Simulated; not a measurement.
A distorted cell of hypothetical WGe2 (fluorite type, space group Fm-3m):

```
CELL_PARAMETERS angstrom
      0.00000     3.06001     2.93761
      3.06001     0.00000     2.93761
      3.06001     3.06001     0.00000
ATOMIC_POSITIONS crystal
  W  0.00000 0.00000 0.00000
  Ge 0.25000 0.25000 0.25000
  Ge 0.75000 0.75000 0.75000
```

Computed with r2SCAN (plane waves to 500 eV, PAW, scalar-relativistic). k mesh 13×13×13 (Γ-centred), Fermi-Dirac smearing 0.05 eV. The energy includes the smearing's −TS. Compression counts positive. With partly filled bands, the response to shear is sensitive to the k mesh, so small differences along c/a are uncertain. Spin-orbit coupling is left out, though W is heavy. WGe2 is run without spin polarisation. WGe2 was placed on the fluorite prototype; in this space group it isn't among the measured cells at hand, so it is a hypothetical phase, unless it forms under other conditions. WGe2 was relaxed with its symmetry unable to fall.

### Question
Give the stress tensor in GPa and the pressure.

### Answer
```
    2.9      0.0      0.0
    0.0      2.9      0.0
    0.0      0.0      2.3
```
The pressure, a third of the trace, is 2.7 GPa.

### Question
It is the relaxed cell deformed to V/V₀ = 0.980, (c/a)/(c/a)₀ = 0.960, c along z, fractional positions held. What is its energy relative to the relaxed cell?

### Answer
2 meV/atom.

(Under strain, the slope of the energy per volume gives the stress and its curvature an elastic modulus.)
